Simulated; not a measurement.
Relaxed SnS (rock salt):

```xyz
4
Lattice="0.0000 5.7438 5.7438 2.8719 2.8719 5.7438 2.8719 2.8719 0.0000" Properties=species:S:1:pos:R:3 pbc="T T T"
Sn     2.8719     2.8719     2.8719
Sn     2.8719     5.7438     5.7438
S      0.0000     0.0000     0.0000
S      2.8719     5.7438     2.8719
```

A phonon eigenvector at X = (0.5, 0.5, 0.0) is frozen into this cell: atom i moves by Q times the vector below, so Q is the largest atomic displacement, in Å. The cell is held. (q is in reciprocal vectors of the primitive cell; the cell shown is doubled to hold the pattern.)

```
atom      x      y       z
----  -----  -----  ------
Sn1   0.000  0.000  -0.661
Sn2   0.000  0.000   0.661
S3    0.000  0.000  -1.000
S4    0.000  0.000   1.000
```

The numbers are results of PBEsol (plane waves to 420 eV, PAW, scalar-relativistic), not measurements. k mesh 14×14×14 (Γ-centred), Fermi-Dirac smearing 0.05 eV. SnS was relaxed with its symmetry unable to fall. The relaxation of SnS began in P3_121 and ended in this group. This is one of several known forms of SnS; the measured ambient cells at hand have space group No. 62.

```json
[
 {"Q (Å)": "-0.180", "−dE/dQ from forces (eV/Å)": "1.061"},
 {"Q (Å)": "-0.150", "−dE/dQ from forces (eV/Å)": "0.902"},
 {"Q (Å)": "-0.120", "−dE/dQ from forces (eV/Å)": "0.733"},
 {"Q (Å)": "-0.090", "−dE/dQ from forces (eV/Å)": "0.551"},
 {"Q (Å)": "-0.060", "−dE/dQ from forces (eV/Å)": "0.365"},
 {"Q (Å)": "-0.030", "−dE/dQ from forces (eV/Å)": "0.180"},
 {"Q (Å)": "0.000", "−dE/dQ from forces (eV/Å)": "0.000"},
 {"Q (Å)": "0.030", "−dE/dQ from forces (eV/Å)": "-0.180"},
 {"Q (Å)": "0.060", "−dE/dQ from forces (eV/Å)": "-0.365"},
 {"Q (Å)": "0.090", "−dE/dQ from forces (eV/Å)": "-0.551"},
 {"Q (Å)": "0.120", "−dE/dQ from forces (eV/Å)": "-0.733"},
 {"Q (Å)": "0.150", "−dE/dQ from forces (eV/Å)": "-0.902"},
 {"Q (Å)": "0.180", "−dE/dQ from forces (eV/Å)": "-1.061"}
]
```

**Question.** What harmonic wavenumber does the curvature at Q = 0 give?

**Answer.** 98 cm⁻¹. E″ = 5.96 eV/Å², M = Σ mᵢ|uᵢ|² = 167.8 u, ν̃ = 521.5·√(|E″|/M).

(A displaced cell: forces are minus the slopes of the energy, force constants its curvatures, and phonons follow from these.)
